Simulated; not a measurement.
SiC:
```cif
data_CSi
_chemical_formula_sum 'Si1 C1'
_space_group_name_H-M_alt 'P 1'
_space_group_IT_number 1
_cell_length_a 3.08080
_cell_length_b 3.08080
_cell_length_c 3.08080
_cell_angle_alpha 60.000
_cell_angle_beta 60.000
_cell_angle_gamma 60.000
loop_
_space_group_symop_operation_xyz
  'x, y, z'
loop_
_atom_site_label
_atom_site_type_symbol
_atom_site_fract_x
_atom_site_fract_y
_atom_site_fract_z
_atom_site_occupancy
Si1 Si 0.75000 0.75000 0.75000 1
C1 C 0.00000 0.00000 0.00000 1
```

Relaxed with PBEsol.

Problem. Give the optical modes at the zone centre with their infrared activity from DFPT, plane-wave PAW PBEsol.

Solution. Transverse frequencies, without the LO–TO term; a row sums one degenerate level.

```json
[
 {"ω (cm⁻¹)": "787", "degeneracy": "3", "IR ((D/Å)²/amu)": "60.84", "activity": "IR", "symmetry": "T2"}
]
```

Problem. How high does the top mode go among those that the LO–TO term moves?

Solution. 957 cm⁻¹ for q along x.

Space group F-43m (zinc blende). The cell was relaxed with PBEsol under the symmetry of its start; phonons on a q-mesh show no instability.

Potentials: the earlier of the program's two PAW sets. The files were generated under PBE; for other functionals the program regenerates the frozen cores, and for LDA and PBEsol the local potential too.
